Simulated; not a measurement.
What DFT gives for CdCu₂GeSe₄

```
Ge Cu Se Cd
1.0
     0.05043    5.63703   -0.02329
     6.02909    0.05043    0.07724
     2.96550    2.86613   -5.56280
Ge Cu Se Cd
1 2 4 1
Cartesian
  3.0534 2.8527 0.0123
  6.0038 2.8700 -2.7466
  3.0190 5.6292 -2.7794
  4.5980 4.4132 -4.0347
  1.6769 4.1290 -1.4308
  7.4132 7.0051 -4.0103
  4.3693 1.5562 -1.4708
  0.0183 0.0112 -0.0112
```

Single point with PBE, no spin polarisation. Cutoff 420 eV, PAW datasets, 4×4×3 (shifted by 0.5, 0.5, 0.5 steps) k mesh, fermi-dirac filling (width 0.1 eV).

(1) Is the cell too large or too small?

(2) What is the character of the valence top and the conduction bottom?

(3) What is the formation energy?

(4) Describe some of the short contacts.

(5) Metal or insulator? Give the gap.

Origin: a strained cell with displaced atoms, so it need not be a known compound. Caveats: an odd or shifted mesh can miss the band edges, so this level's true gap may be smaller.

Answers

(1) The pressure is 0.8 GPa (compression positive), so with the atoms held at these fractions the cell would first expand; the forces are large, so a full relaxation may end otherwise. The principal stresses -1.3, 0.6, 3.2 GPa differ, so its shape would change too.

(2) Within 0.7 eV of the edges, the states project mainly on Cu d (47 %) and Se p (47 %) below the gap and on Se p (53 %) and Ge s (23 %) above it.

(3) -0.32 eV an atom against the elements' usual phases (free molecules for gases, crystals otherwise, with no correction for O₂ or N₂), so it is bound against them; other compounds may still compete. Relaxing would lower it.

(4) Cu–Se at 2.36 Å: least valence density 0.49 e/Å³ and ELF 0.26 there. Ge–Se at 2.37 Å: least valence density 0.60 e/Å³ and ELF 0.63 there. Se–Cd at 2.62 Å: least valence density 0.39 e/Å³ and ELF 0.27 there. Both are smooth PAW fields, read partly inside the augmentation spheres.

(5) The gap on the k mesh is 0.70 eV; the mesh may miss the band edges, so the true gap of this level can be smaller.

Time and hardware: the run behind this (8 atoms in its input) took 52 s of wall time on 2 threads (processor not recorded). Launch command: `dft run input.yaml --threads 2 --pin off --max-ram 2560MiB --backend cpu --events-out ev --progress --plain --runs-dir out`. The program was a development build.
